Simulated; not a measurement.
A starting guess for Si$_{2}$W:

```xyz
6
Lattice="1.7646 -6.9639 0.0000 1.7646 6.9639 0.0000 0.0000 0.0000 3.4725" Properties=species:S:1:pos:R:3 pbc="T T T"
Si     1.7646    -6.1143     2.6044
Si     1.7646     6.1143     0.8681
Si     1.7646     3.4819     2.6044
Si     1.7646    -3.4819     0.8681
W      1.7646    -1.4485     2.6044
W      1.7646     1.4485     0.8681
```

Task: What pressure and largest force component does PBE in a plane-wave PAW code find here?

Result: 1.5 GPa and 1.59 eV/Å.

Task: Cell and atoms are relaxed under the start's symmetry. What changes?

Result: The volume grows by 5.8 % and the energy changes by -112 meV/atom; space group Cmcm. Structure at the end of this first relaxation, on a coarse k-mesh:
```xyz
6
Lattice="1.7213 -7.7759 0.0000 1.7213 7.7759 0.0000 0.0000 0.0000 3.3716" Properties=species:S:1:pos:R:3 pbc="T T T"
Si     1.7213    -6.8296     2.5287
Si     1.7213     6.8296     0.8429
Si     1.7213     3.9170     2.5287
Si     1.7213    -3.9170     0.8429
W      1.7213    -2.0006     2.5287
W      1.7213     2.0006     0.8429
```

The cell is a constructed one: a structure type filled with these elements; neither database checked (COD, Materials Project) lists it. It is not the phase usual at ambient conditions (space group No. 139). The cell was relaxed with PBE under the symmetry of its start; its stability against distortions is not shown here. No spin polarisation was allowed. Spin–orbit coupling is left out wherever it is not named.

Potentials: the later of the program's two PAW sets.
